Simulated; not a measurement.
NbP (NbAs type, space group I4_1md)

```xyz
4
Lattice="-1.6700 1.6700 5.7240 1.6700 -1.6700 5.7240 1.6700 1.6700 -5.7240" Properties=species:S:1:pos:R:3 pbc="T T T"
Nb     0.0000     0.0000    11.4416
Nb     0.0000     1.6700     2.8555
P      0.0000     0.0000     4.7688
P      1.6700     0.0000     1.9068
```

The slice is a (001) plane (indices of the conventional cell) through the point (0.749, 0.249, 0.500) (fractional), spanned by u = [101] and v = [011] in vectors of this cell: u (3.34 Å) and v (3.34 Å, at 90° to u). It covers one period; positions are fractions (u, v).

The numbers are results of r2SCAN (plane waves to 500 eV, PAW, scalar-relativistic), not measurements. k mesh 20×20×20. Near the nuclei the fields are pseudised (PAW); where an atom keeps semicore shells as valence, they peak there. At this level the bands of NbP touch or barely overlap. NbP is run without spin polarisation. NbP was placed on the NbAs prototype; in this space group it isn't among the measured cells at hand, so whether it has been observed is unchecked. NbP was relaxed with its symmetry unable to fall.

Three fields on this plane, each scaled to ten steps between its own extremes (0 low, 9 high; the total valence density on a logarithmic scale, the potential cut 8 eV below its top; x marks points blanked near nuclei; v = 0 in the bottom row):

Map A
```
|xxxxxx941000149xxxxx|
|xxxxxx831000138xxxxx|
|xxxxxx631111136xxxxx|
|xxxxx84322222348xxxx|
|xxxx8543333333458xxx|
|99865444444444445689|
|44333445556555443334|
|11123455666665543211|
|000124566xxx66542100|
|000124567xxx76542100|
|000124566xxx66542100|
|11123455666665543211|
|44333445556555443334|
|99865444444444445689|
|xxxx8543333333458xxx|
|xxxxx84322222348xxxx|
|xxxxxx631111136xxxxx|
|xxxxxx831000138xxxxx|
|xxxxxx941000149xxxxx|
|xxxxxx941000149xxxxx|
```

Map B
```
|xxxxxx100222001xxxxx|
|xxxxxx101232101xxxxx|
|xxxxxx001343100xxxxx|
|xxxxx10135553101xxxx|
|xxxx1014567654101xxx|
|21101246788876421011|
|00012578888888752100|
|01135789999999875311|
|223578999xxx99987532|
|334689999xxx99998643|
|223578999xxx99987532|
|01135789999999875311|
|00012578888888752100|
|21101246788876421011|
|xxxx1014567654101xxx|
|xxxxx10135553101xxxx|
|xxxxxx001343100xxxxx|
|xxxxxx101232101xxxxx|
|xxxxxx100222001xxxxx|
|xxxxxx200121002xxxxx|
```

Map C
```
|xxxxxx015888510xxxxx|
|xxxxxx026898620xxxxx|
|xxxxxx037898730xxxxx|
|xxxxx01578887510xxxx|
|xxxx0146777776410xxx|
|00002456666666542000|
|12345666544456665432|
|66778765321235678776|
|999998642xxx24689999|
|999998641xxx14689999|
|999998642xxx24689999|
|66778765321235678776|
|12345666544456665432|
|00002456666666542000|
|xxxx0146777776410xxx|
|xxxxx01578887510xxxx|
|xxxxxx037898730xxxxx|
|xxxxxx026898620xxxxx|
|xxxxxx015888510xxxxx|
|xxxxxx005888500xxxxx|
```

Task: Assign the maps to these fields: electron localisation function (ELF); valence electron density; electrostatic potential energy of an electron, from the cell's mean.

Result: A is the valence electron density; B is the electron localisation function (ELF); C is the electrostatic potential energy of an electron, from the cell's mean.
